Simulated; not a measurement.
ZnInGaO$_{4}$:
Space group R3m, hexagonal axes (No. 160); a = b = 3.310 Å, c = 25.766 Å, α = β = 90.00°, γ = 120.00°

```json
[
 {"atom": "In", "site": "3a", "symmetry": "3m", "x": "0.0000", "y": "0.0000", "z": "0.9969"},
 {"atom": "Ga", "site": "3a", "symmetry": "3m", "x": "0.0000", "y": "0.0000", "z": "0.2129"},
 {"atom": "Zn", "site": "3a", "symmetry": "3m", "x": "0.0000", "y": "0.0000", "z": "0.7813"},
 {"atom": "O", "site": "3a", "symmetry": "3m", "x": "0.0000", "y": "0.0000", "z": "0.1365"},
 {"atom": "O", "site": "3a", "symmetry": "3m", "x": "0.0000", "y": "0.0000", "z": "0.8790"},
 {"atom": "O", "site": "3a", "symmetry": "3m", "x": "0.0000", "y": "0.0000", "z": "0.2886"},
 {"atom": "O", "site": "3a", "symmetry": "3m", "x": "0.0000", "y": "0.0000", "z": "0.7048"}
]
```
(The calculation used a cell of 7 atoms; values per cell refer to that cell.)

This is an ordered model: in the real crystal, Ga and Zn are mixed over the same sites. Relaxed at zero pressure with r²SCAN in a plane-wave PAW code.

**Question.** The volume is raised by 9 % and shape and atoms relax at that volume. What pressure results, and how do the axes share the change?

**Answer.** -12.8 GPa; a 2.9 %, b 2.9 %, c 3.0 %; the energy rises by 45 meV/atom.

**Question.** The gap sampled on the k-mesh is 1.77 eV before. And after?

**Answer.** 1.44 eV.

**Question.** Give the new structure.

**Answer.** 
Space group R3m, hexagonal axes (No. 160); a = b = 3.405 Å, c = 26.550 Å, α = β = 90.00°, γ = 120.00°

| atom | site | symmetry | x | y | z |
|---|---|---|---|---|---|
| In | 3a | 3m | 0.0000 | 0.0000 | 0.9965 |
| Ga | 3a | 3m | 0.0000 | 0.0000 | 0.2131 |
| Zn | 3a | 3m | 0.0000 | 0.0000 | 0.7813 |
| O | 3a | 3m | 0.0000 | 0.0000 | 0.1372 |
| O | 3a | 3m | 0.0000 | 0.0000 | 0.8790 |
| O | 3a | 3m | 0.0000 | 0.0000 | 0.2887 |
| O | 3a | 3m | 0.0000 | 0.0000 | 0.7041 |

The phase is kept; no other phase was compared at this pressure.

The cell was relaxed with r²SCAN under the symmetry of its start. Scalar-relativistic: spin–orbit coupling is off unless named, which matters more the heavier the elements.

Potentials: the later of the program's two PAW sets.
